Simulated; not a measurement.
Bi in space group Pmma (No. 51; Bi on 2e) at seven volumes, plane-wave PAW PBEsol, shape and atoms relaxed at each. One row is withheld.

| V (Å³/atom) | P (GPa) |
|---|---|
| 30.222 | 5.38 |
| 31.219 | ? |
| 32.215 | 1.56 |
| 33.211 | 0.00 |
| 34.208 | -1.25 |
| 35.204 | -2.52 |
| 36.201 | -3.58 |

Task: Fit the shown pressures and predict the withheld one.

Result: P = (3/2)B₀(x^(7/2) − x^(5/2))[1 + (3/4)(B′ − 4)(x − 1)] with x = (V₀/V)^(2/3). Least squares on the six rows gives V₀ = 33.235 Å³/atom, B₀ = 48.2 GPa, B′ = 3.39. At V = 31.219, x = 1.0426 and P = 3.35 GPa. The run itself gave 3.20 GPa. The structure changes along the series: when compressed, the atoms sit well off simple cubic sites, while at the three largest volumes the crystal is almost simple cubic. The fitted B₀ and B′ therefore span both forms and are not those of a single structure.

The workflow started from a Materials Project entry (that database holds measured and hypothetical structures alike); the Crystallography Open Database copy checked does not list it. It is not the phase usual at ambient conditions (space group No. 166). The PBEsol relaxation kept the symmetry of its start; of distortions, only those at the zone centre were tested. Scalar-relativistic: spin–orbit coupling is off unless named, which matters more the heavier the elements.

Potentials: the later of the program's two PAW sets.
